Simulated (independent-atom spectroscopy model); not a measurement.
## LaBiSe₂O: X-ray fluorescence

Material: LaBiSe₂O, density 6.766 g/cm³ (from a DFT-relaxed cell). Calculated with the Sherman equation for a thick sample under monochromatic light: primary fluorescence only, ideal detector. Only a fixed set of main lines is modelled (Kα, Kβ; from Sc Lℓ, Lη, Lα, Lβ1-4,6,15, Lγ1-3; from Gd Mα and Mβ, which are rough), and Siegbahn partners within 80 eV are merged at their weighted mean. Lines under 1 keV or 0.3 % are left out.

Conditions: 15 keV photons, incidence 90°, take-off 30° from the surface.

| energy (keV) | assignment | relative intensity | depth (μm) |
| --- | --- | --- | --- |
| 2.422 | Bi Mα1,2 | 0.72 | 0.53 |
| 4.649 | La Lα1,2 | 1.1 | 1.2 |
| 5.042 | La Lβ1 | 0.75 | 1.5 |
| 9.419 | Bi Lℓ | 2.2 | 3.9 |
| 10.731 | Bi Lα2 | 5.3 | 5.0 |
| 10.839 | Bi Lα1 | 47.6 | 5.1 |
| 11.208 | Se Kα1,2 | 100.0 | 5.4 |
| 12.480 | Bi Lβ6 | 0.89 | 6.4 |
| 12.494 | Se Kβ1,3 | 17.9 | 6.4 |
| 12.652 | Se Kβ2 | 1.0 | 6.5 |
| 12.976 | Bi Lβ2,15 | 10.1 | 5.0 |

The depth is the 1/e sampling depth of each line in this geometry.

Task: How do the shares of the listed intensity compare with the atomic fractions?

Result: Se: 63.4 % of the intensity, 40.0 % of the atoms; Bi: 35.6 % of the intensity, 20.0 % of the atoms; La: 1.0 % of the intensity, 20.0 % of the atoms. Excitation, fluorescence yield and absorption in the matrix differ from line to line. No peak is listed for O (not excited, outside the range or under the cut).
